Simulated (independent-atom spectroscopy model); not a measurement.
Simulated ion backscattering from a thin film (Rutherford cross sections with L'Ecuyer screening, mean atomic weights, no energy loss or resonances); ideal resolution, and atoms about as light as the ion give no peak. Conditions: 3 MeV ⁷Li ions, scattering angle 150°.

Question: Which composition gives this spectrum?

| energy (keV) | relative intensity |
| --- | --- |
| 1268 | 5.1 |
| 2345 | 51.7 |
| 2540 | 100.0 |

In this model the signal per atom, relative to the largest, is 0.0508 for the peak at 1268, 0.517 for the peak at 2345, 1.00 for the peak at 2540.

A. Gd₃P₄Pd₇
B. Gd₃P₆Pd₂₀
C. Gd₂P₂Pd
D. GdPPd

Answer: D. Assignments: 1268 P, 2345 Pd, 2540 Gd. Intensity over signal per atom gives P 5.1/0.0508 ≈ 100, Pd 51.7/0.517 ≈ 100, Gd 100.0/1.00 ≈ 100, in the ratio 1 : 1 : 1.
